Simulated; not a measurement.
Given:

HfTe:
```
HfTe
1.0
    3.49385     0.00000     0.00000
    0.00000     3.49385     0.00000
    0.00000     0.00000     3.49385
Hf Te
1 1
Cartesian
  0.00000   0.00000   0.00000
  1.74692   1.74692   1.74692
```

This is the PBEsol-relaxed structure.

### Question
All from DFT-PBEsol with PAW potentials, unless another level is named. Predict the electronic character.

### Answer
metallic (no gap).

### Question
Predict the formation energy from the elements (no fitted shifts).

### Answer
-629 meV/atom.

### Question
Predict the density of states at the Fermi level.

### Answer
0.20 states/eV per atom (mean over ±0.08 eV).

### Question
Next, the gap with spin–orbit coupling?

### Answer
none (metallic).

Space group Pm-3m (CsCl type). The cell is a constructed one: a structure type filled with these elements; neither database checked (COD, Materials Project) lists it. Its standing as an ambient phase is unchecked. The PBEsol relaxation kept the symmetry of its start; of distortions, only those at the zone centre were tested. No spin polarisation was allowed. The references are the lowest solids computed at this level, not always the standard phases. Spin–orbit coupling is left out wherever it is not named.

Potentials: the earlier of the program's two PAW sets. The files were generated under PBE; for other functionals the program regenerates the frozen cores, and for LDA and PBEsol the local potential too.
